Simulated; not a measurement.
Si₃P₄ in space group I-43d (No. 220; Si on 12a, P on 16c) at seven volumes, DFT-r²SCAN with PAW potentials, atoms relaxed at each in a fixed cubic cell. One row is withheld.

| V (Å³/atom) | P (GPa) |
|---|---|
| 17.184 | 7.84 |
| 17.751 | 5.13 |
| 18.317 | 2.47 |
| 18.884 | 0.00 |
| 19.450 | -2.33 |
| 20.017 | ? |
| 20.583 | -6.29 |

Problem. Fit the shown pressures and predict the withheld one.

Solution. P = (3/2)B₀(x^(7/2) − x^(5/2))[1 + (3/4)(B′ − 4)(x − 1)] with x = (V₀/V)^(2/3). Least squares on the six rows gives V₀ = 18.885 Å³/atom, B₀ = 78.8 GPa, B′ = 1.47. At V = 20.017, x = 0.9619 and P = -4.38 GPa. The run itself gave -4.44 GPa.

A made-up cell: these elements were put on the sites of a structure type; neither database checked (COD, Materials Project) lists it. Whether it is the stable phase at ambient conditions was not checked. The r²SCAN relaxation kept the symmetry of its start; whether a distortion lowers the energy is not shown.

Potentials: the earlier of the program's two PAW sets.
